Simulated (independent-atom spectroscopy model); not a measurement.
X-ray reflectivity of ZnO / Rh / GaN

Calculated: specular X-ray reflectivity by Parratt recursion with Névot-Croce roughness and Henke factors; no beam divergence or background; θ is the grazing angle of incidence, not 2θ. Photon energy 6930.3 eV; layers from the top.

```
layer  density (g/cm³)  thickness (nm)  roughness of its top (nm)
  ZnO             5.11            2.33                       0.64
   Rh            11.08            2.96                       0.63
  GaN             6.15       substrate                       0.36
```

| θ (°) | log₁₀ R |
| --- | --- |
| 0.1 | -0.01 |
| 0.15 | -0.02 |
| 0.2 | -0.03 |
| 0.25 | -0.03 |
| 0.3 | -0.05 |
| 0.35 | -0.07 |
| 0.4 | -0.23 |
| 0.45 | -0.49 |
| 0.5 | -0.67 |
| 0.55 | -0.84 |
| 0.6 | -1.01 |
| 0.65 | -1.18 |
| 0.7 | -1.35 |
| 0.75 | -1.53 |
| 0.8 | -1.72 |
| 0.85 | -1.92 |
| 0.9 | -2.12 |
| 0.95 | -2.34 |
| 1 | -2.56 |
| 1.05 | -2.77 |
| 1.1 | -2.97 |
| 1.15 | -3.12 |
| 1.2 | -3.22 |
| 1.25 | -3.28 |
| 1.3 | -3.32 |
| 1.35 | -3.35 |
| 1.4 | -3.40 |
| 1.45 | -3.46 |
| 1.5 | -3.54 |
| 1.55 | -3.64 |
| 1.6 | -3.76 |
| 1.65 | -3.92 |
| 1.7 | -4.11 |
| 1.75 | -4.35 |
| 1.8 | -4.66 |
| 1.85 | -5.11 |
| 1.9 | -5.91 |
| 1.95 | -6.47 |
| 2 | -5.49 |
| 2.05 | -5.09 |

The reflectivity stays below one half from 0.45° on. Away from its ends the grid shows 1 minimum deeper than 0.02 in log₁₀ R, and log₁₀ R is -5.1 at 2.05°.
